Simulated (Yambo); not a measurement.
```
CELL_PARAMETERS angstrom
      3.17313     0.00000     0.00000
     -1.58657     2.74801     0.00000
      0.00000     0.00000    16.30000
ATOMIC_POSITIONS crystal
  Se 0.00000 0.00000 0.89499
  Se 0.00000 0.00000 0.10501
  W  0.33333 0.66667 0.00000
```

Response from Yambo on PBE (stringent potentials; Quantum ESPRESSO, PseudoDojo norm-conserving, 104 Ry, scalar-relativistic) bands: 24×24×1 mesh, 59 bands, 2 Ry local-field block, 0.2 eV broadening.

Problem. Give the static in-plane polarisability without and with local fields.

Solution. 
```
field along  α(0), independent particles (Å)  α(0), RPA with local fields (Å)  screening length 2πα (Å)
-----------  -------------------------------  -------------------------------  ------------------------
x                                       7.45                             7.18                      45.1
```
Electronic (clamped-ion) response only. Spin-orbit coupling, left out here, changes gap and response of such heavy elements. Convergence of the RPA response with its 24×24×1 mesh was not tested.

Geometry strained from the cell relaxed with PBEsol, atoms relaxed again.
